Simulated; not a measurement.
Input file:

```yaml
crystal:
  lattice:
    - [1.4674612892, 0.8472391704, 8.873792499]
    - [-1.4674612892, 0.8472391704, 8.873792499]
    - [0.0, -1.6944783407, 8.873792499]
  atoms:
    - { symbol: Al, position: [0.3748285962, 0.3748285962, 0.3748285962] }
    - { symbol: Al, position: [0.6251714038, 0.6251714038, 0.6251714038] }
    - { symbol: Ag, position: [0.8780440028, 0.8780440028, 0.8780440028] }
    - { symbol: Ag, position: [0.1219559972, 0.1219559972, 0.1219559972] }
basis:
  ecutwfc: 420
kpoints:
  mp_grid: { grid: [18, 18, 18] }
hamiltonian:
  xc: pbe
scf:
  occupations: { method: gaussian, width: 0.1 }
output:
  forces: true
  stress: true
  eigenvalues: true
relax:
  adjacent_minimum: "off"
  f_tol: 0.01
  max_steps: 30
  cell: { stress_tol: 0.1, fix: [volume] }
```

Command:
```bash
dft run input.yaml --threads 1 --pin off --max-ram 2560MiB --backend cpu --events-out ev --progress --plain --runs-dir out
```

Computed with DFT PBE, scalar-relativistic, plane waves, PAW.

Part of what the program printed, abridged (final results; tables in files aren't shown):

```
SCF 4 converged in 4 iterations: F = -16256.280510 eV  dr2 = 1.35e-10
SCF converged after 4 iterations
Free energy (F): -16256.280510 eV
Harris-Foulkes:  -16256.280510 eV  (|F-HF|=7.28e-11)
Internal energy: -16256.272793 eV  (E = F + TS)
E sigma→0 (E₀):  -16256.276652 eV
Entropy (-TS):   -0.007717 eV (-1.929 meV/atom)
Fermi energy:    13.160302 eV
--- Per-component energies (eV) ---
  E_band       = -597.342317
  E_kinetic    = 1099.996118
  E_local      = -9354.549727  (includes V_loc(G=0)·N_el)
  E_nonlocal   = 178.706104
  E_hartree    = 4417.495394
  E_xc         = -450.275461
  E_vxc        = -529.232156  (∫ρ·V_xc dr)
  E_paw        = -8736.835819  (= ΣΔE_a)
  E_vpaw       = -827.253249  (= ΣTr[D̂ρ^β])
  E_aug_tail   = 0.000640  (compensation charges beyond the density's cutoff)
  E_ewald      = -3410.810041
  E_smearing   = -0.007717  (= −TS)
--- Forces (eV/Å), atoms counted from 1 ---
  atom   1  Al     0.00000000     0.00000000     0.00339871
  atom   2  Al     0.00000000     0.00000000    -0.00339871
  atom   3  Ag     0.00000000     0.00000000     0.00587439
  atom   4  Ag     0.00000000     0.00000000    -0.00587439
--- Stress (GPa, compression-positive) ---
        2.884102       0.000000       0.000000
        0.000000       2.884102       0.000000
        0.000000       0.000000       2.884946
  P = ⅓ Tr σ = 2.8844 GPa (28.844 kbar)
--- Band table (eV; the first three rows and the last of 580) ---
  k-point 0: bands = ["-79.3931", "-79.3860", "-42.9381", "-42.8687", "-42.7869", "-42.7869", "-42.7761", "-42.7761", "2.6783", "4.9551", "5.9617", "6.6704", "7.7831", "7.9834", "7.9834", "8.0175", "8.0175", "8.7488", "8.7488", "9.1314", "9.1314", "10.8990", "13.3488", "21.4386", "21.7132", "23.3995", "23.3995"]
  k-point 1: bands = ["-79.3927", "-79.3858", "-42.9373", "-42.8689", "-42.7899", "-42.7878", "-42.7793", "-42.7768", "2.7488", "5.0142", "6.0471", "6.7123", "7.7882", "7.9623", "7.9973", "8.0246", "8.0512", "8.7190", "8.7352", "9.0086", "9.1332", "11.0970", "13.4070", "21.3566", "21.7962", "22.1847", "22.6135"]
  k-point 2: bands = ["-79.3918", "-79.3851", "-42.9350", "-42.8697", "-42.7984", "-42.7904", "-42.7883", "-42.7789", "2.9592", "5.1875", "6.2924", "6.8271", "7.7815", "7.9148", "7.9547", "8.1435", "8.1448", "8.5709", "8.7048", "8.8453", "9.1363", "11.5590", "13.5862", "20.1471", "21.5412", "21.7287", "21.9116"]
  k-point 579: bands = ["-79.3931", "-79.3860", "-42.9381", "-42.8687", "-42.7869", "-42.7869", "-42.7761", "-42.7761", "2.7702", "4.3932", "6.4209", "7.0345", "7.9834", "7.9834", "8.0175", "8.0175", "8.6141", "8.7486", "8.7486", "8.7514", "9.1317", "9.1317", "15.6936", "17.8094", "23.3981", "23.3981", "23.8794"]
--- Relaxed structure (3 steps of the walk, 3 accepted, 1 SCFs on fresh bases) ---
  F+E_penalty+E_count = -16256.28051019 eV   max|allowed force component| = 5.874e-3 eV/Å   (the final SCF, on the basis selected at the relaxed cell)
  cell:  # Å, volume = 66.1962 Å³
    - [1.46512599, 0.84589088, 8.90210328]
    - [-1.46512599, 0.84589088, 8.90210328]
    - [0.0, -1.69178177, 8.90210328]
  atoms:
    - { symbol: Al, position: [0.37475382, 0.37475382, 0.37475382] }
    - { symbol: Al, position: [0.62524617, 0.62524617, 0.62524617] }
    - { symbol: Ag, position: [0.87799642, 0.87799642, 0.87799642] }
    - { symbol: Ag, position: [0.12200357, 0.12200357, 0.12200357] }
```

The relaxation met its thresholds.

The PBE fixed-volume relaxation behind this (4 atoms in its input) took 3.2 min (wall time) on one thread (processor not recorded). The program was a development build.
